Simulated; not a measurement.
Cu$_{3}$N (ReO3 type, space group Pm-3m)

```cif
data_Cu3N
_chemical_formula_sum 'N1 Cu3'
_space_group_name_H-M_alt 'Pm-3m'
_space_group_IT_number 221
_space_group_name_Hall '-P 4 2 3'
_cell_length_a 3.78716
_cell_length_b 3.78716
_cell_length_c 3.78716
_cell_angle_alpha 90.000
_cell_angle_beta 90.000
_cell_angle_gamma 90.000
loop_
_atom_site_label
_atom_site_type_symbol
_atom_site_symmetry_multiplicity
_atom_site_Wyckoff_symbol
_atom_site_fract_x
_atom_site_fract_y
_atom_site_fract_z
_atom_site_occupancy
N1 N 1 a 0.00000 0.00000 0.00000 1
Cu1 Cu 3 d 0.00000 0.00000 0.50000 1
```

Equation-of-state scan: isotropic scaling of the cell above, V₀ being its volume. Symmetry pins the atoms to their sites.

Level of theory: r2SCAN (plane waves to 500 eV, PAW, scalar-relativistic). k mesh 9×9×9 (Γ-centred), Fermi-Dirac smearing 0.05 eV. Energies are smeared free energies. Cu3N is run without spin polarisation. Cu3N was relaxed with its symmetry unable to fall. ΔE is measured from the relaxed starting cell.

```tsv
V/V₀	ΔE (kJ/mol of atoms)
0.940	2.13
0.950	___
0.960	0.91
0.970	0.50
0.980	0.22
0.990	0.05
1.000	0.00
1.010	0.05
1.020	0.20
1.030	0.45
1.040	0.78
1.050	1.20
1.060	___
```

Q: Some entries are withheld; supply them.

A: 
- 0.950, ΔE (kJ/mol of atoms): 1.45
- 1.060, ΔE (kJ/mol of atoms): 1.70

(A scan under strain: stresses follow from slopes of the energy per volume, elastic moduli from its curvatures.)
